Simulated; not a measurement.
## TaW3: relaxed-ion elastic tensor

Level of theory: DFT PBE, scalar-relativistic, plane waves, PAW. Settings: 420 eV plane-wave cutoff, Γ-centred 10×10×14 mesh, Fermi-Dirac smearing of 0.15 eV. No spin polarisation.

Equilibrium structure at this level:
```
Ta W
1.0
     4.54137    0.00000    0.00000
     0.00000    4.54137    0.00000
     0.00000    0.00000    3.21084
Ta W
1 3
Direct
  0.00000 0.00000 0.00000
  0.50000 0.50000 0.00000
  0.50000 0.00000 0.50000
  0.00000 0.50000 0.50000
```

The cell was found from a structure generator's guess, not taken from experiment. In a metal, frequencies and elastic constants depend on the k mesh and the smearing, soft modes and shear constants most. Spin–orbit coupling is left out, which matters for heavy elements.

Question: Give the relaxed-ion elastic constants (GPa, Voigt order xx yy zz yz xz xy, on the Cartesian axes of the cell above).

Answer:
C11 = 433.1, C12 = 209.5, C13 = 182.4, C22 = 433.1, C23 = 182.4, C33 = 457.5, C44 = 113.1, C55 = 113.1, C66 = 137.3 GPa; the others vanish.

Question: Is the crystal stable against homogeneous strain?

Answer: Yes: the least eigenvalue of the tensor is 113.1 GPa.

Question: And the moduli of a polycrystal (Hill averages)?

Answer: B = 275 GPa, G = 122 GPa, E = 319 GPa, ν = 0.31.

Run time: a run of the PBE elastic-constant calculation behind this (4 atoms in its input) needed 1.9 min on 4 threads of Intel Xeon Platinum 8175M (Skylake/Cascade Lake), with a peak memory of 1.1 GiB. Command: `dft run input.yaml --threads 4 --pin off --max-ram 8192MiB --backend cpu --events-out ev --progress --plain --runs-dir out`. The host was shared, and the program was a development build.
